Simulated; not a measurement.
**EuMg2Bi2**

Level of theory: DFT, PBE, scalar-relativistic, collinear spin; plane waves to 420 eV with PAW datasets, 8×8×4 k-mesh, Gaussian smearing of 0.05 eV. The datasets are the program's generated set soft_2.

```xyz
5
Lattice="4.8356 0.0000 0.0000 -2.4178 4.1878 0.0000 0.0000 0.0000 7.8463" Properties=species:S:1:pos:R:3 pbc="T T T"
Eu    0.0000    0.0000    0.0000
Mg    2.4178    1.3959    4.9325
Mg    0.0000    2.7919    2.9138
Bi    2.4178    1.3959    1.9332
Bi    0.0000    2.7919    5.9131
```

The chain of runs began from a measured cell (COD), expanded in volume.

Magnetic state: ferromagnetic, site spin moments Eu 6.90 μB.

The run above is the reference. The same cell was run again with other input settings; several of them aren't fit for production, so the rows show the settings' effect and aren't properties of the material.

| keys changed | outcome | ΔE (meV/atom) | P (GPa) | gap on the mesh (eV) | cell moment (μB) | largest force component (eV/Å) | SCF iterations | rough core-seconds | new warnings |
| --- | --- | --- | --- | --- | --- | --- | --- | --- | --- |
| none (reference) | converged | 0.0 | 0.0 | metal | 6.99 | 0.002 | – | – | – |
| scf.occupations.method: "gaussian" → "methfessel_paxton"; hamiltonian.dispersion: "d4" | converged | – | -1.5 | metal | 6.99 | 0.008 | 14 | 60 | – |
| hamiltonian.dispersion: "d3bj"; basis.ecutwfc: 420 → "350 eV" | converged | – | -1.8 | metal | 6.99 | 0.011 | 15 | 50 | cutoff below recommended |
| basis.ecutwfc: 420 → "14.7 Ry" | converged | 6446.8 | 2.7 | 0.12 | 7.00 | 0.127 | 12 | 20 | cutoff below recommended |
| scf.occupations.width: 0.05 → null; scf.occupations.method: "gaussian" → "tetrahedron_uncorrected" | converged | 0.3 | 0.0 | metal | 7.00 | 0.004 | 16 | 50 | band table not solved further |
| scf.mixing.algorithm: "broyden"; scf.mixing.beta: 0.3; scf.lower_state_search: "standard" | converged | 0.0 | 0.0 | metal | 6.99 | 0.002 | 19 | 60 | – |

ΔE is the energy with the smearing extrapolated to zero. It is left out where the change alters the Hamiltonian or the spin treatment. The varied runs start from atomic densities (corrected by the program's trained start where that serves), with the default search for lower states unless a row changes it, while the reference went on from a saved state, so a magnet may end in another state whatever the setting.

(1) What happens with these changes: hamiltonian.xc: "pbe" → "pbesol"?

(2) What happens with these changes: basis.ecutrho_ratio: 4 → 6; scf.occupations.method: "gaussian" → "methfessel_paxton"; scf.occupations.width: 0.05 → 0.025?

Answers:

(1) outcome converged, P (GPa) -1.6, gap on the mesh (eV) metal, cell moment (μB) 6.99, largest force component (eV/Å) 0.053, SCF iterations 14, rough core-seconds 40.

(2) outcome converged, ΔE (meV/atom) 0.0, P (GPa) 0.0, gap on the mesh (eV) metal, cell moment (μB) 6.99, largest force component (eV/Å) 0.001, SCF iterations 14, rough core-seconds 50.

The pair part of a dispersion correction pulls inward (a three-body part mostly pushes out), and in metals and ionic crystals with large ions it often overbinds.

Of the reference: Without a U or exact exchange the f states pile up at the Fermi level, so the metal found here may be the functional's error. Spin–orbit coupling, which matters for such heavy elements, is left out. The run wasn't fully tested for a lower electronic state. Site moments are of spin, integrated over atomic spheres.

Hardware used for the timed runs behind this: 4 threads of Arm Neoverse V1. The hosts were shared, and the program was a development build.
